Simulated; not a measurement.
Starting cell, Cu (space group P6_3/mmc):

```
Cu
1.0
    2.48269     0.00000     0.00000
   -1.24135     2.15008     0.00000
    0.00000     0.00000     8.15918
Cu
4
Direct
  0.00000   0.00000   0.00000
  0.00000   0.00000   0.50000
  0.33333   0.66667   0.25000
  0.66667   0.33333   0.75000
```

The atoms are displaced by Q × the pattern below (from a DFPT mode at Γ, largest move 1; Q in Å), at fixed cell.

```
atom      x      y       z
----  -----  -----  ------
Cu1   0.000  0.000   1.000
Cu2   0.000  0.000   1.000
Cu3   0.000  0.000  -1.000
Cu4   0.000  0.000  -1.000
```

Calculation: LDA (plane waves to 420 eV, PAW, scalar-relativistic). k mesh 21×21×6 (Γ-centred), Fermi-Dirac smearing 0.05 eV. With partly filled bands, energies and forces of such displacements shift with the k mesh and the smearing. Cu is run without spin polarisation. Cu was relaxed with its symmetry unable to fall. This structure of Cu comes from the Materials Project and wasn't matched to a measured cell, so whether it has been observed is unchecked; the measured ambient cells at hand have space group No. 225.

At one point of the scan the forces (eV/Å) are:

```json
[
 {"atom": "Cu1", "Fx": "0.000", "Fy": "0.000", "Fz": "1.652"},
 {"atom": "Cu2", "Fx": "0.000", "Fy": "0.000", "Fz": "1.652"},
 {"atom": "Cu3", "Fx": "0.000", "Fy": "0.000", "Fz": "-1.652"},
 {"atom": "Cu4", "Fx": "0.000", "Fy": "0.000", "Fz": "-1.652"}
]
```

Q: Which point is it?
(A) Q = -0.150 Å
(B) Q = -0.030 Å
(C) Q = -0.060 Å
(D) Q = -0.090 Å

A: D, Q = -0.090 Å

(For displaced atoms, the force is minus the slope of the energy, and its curvature is a force constant, which sets phonon frequencies.)
